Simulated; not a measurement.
In plane-wave PAW PBEsol, AlGaAs$_{2}$ in the tetragonal phase (P-4m2; Ga on 1a, As on 2g, Al on 1c) relaxes to a = 4.011 Å, c = 5.660 Å. Ga has 4 nearest neighbours from 2.46 Å (tetrahedral); As has 4 nearest neighbours from 2.45 Å (tetrahedral); Al has 4 nearest neighbours from 2.45 Å (tetrahedral). Its formation energy from the elements is -0.37 eV/atom, with no fitted shifts.

The Kohn–Sham gap is 1.01 eV (direct). The valence maximum lies at Γ and the conduction minimum at Γ. Gap from PBEsol with spin–orbit coupling: 0.91 eV. The electron mass is 0.069, 0.069, 0.11 mₑ (principal values).

The bulk modulus is 70.7 GPa. The relaxed-ion elastic constants in GPa are C11 = 134, C12 = 26.9, C13 = 51.8, C33 = 108, C44 = 52.7, C66 = 28.4. The elastic constants imply a Debye temperature near 353 K. Perturbation theory gives ε∞ = 11.5 (xx = yy), 11.5 (zz). Letting the ions move raises it to ε0 = 13.5 (xx = yy), 13.5 (zz). Born charges are Ga +2.23, As -2.14, Al +2.05 e. Without the LO–TO term the highest mode at Γ lies at 367 cm⁻¹.

The start of the workflow was typed in or built on a structure type; neither database checked (COD, Materials Project) lists it. Whether it is the stable phase at ambient conditions was not checked. Symmetry was held in the PBEsol relaxation; whether a distortion lowers the energy is not shown. The references are the lowest solids computed at this level, not always the standard phases. Scalar-relativistic: spin–orbit coupling is off unless named, which matters more the heavier the elements.

Potentials: the earlier of the program's two PAW sets. The files were generated under PBE; for other functionals the program regenerates the frozen cores, and for LDA and PBEsol the local potential too.
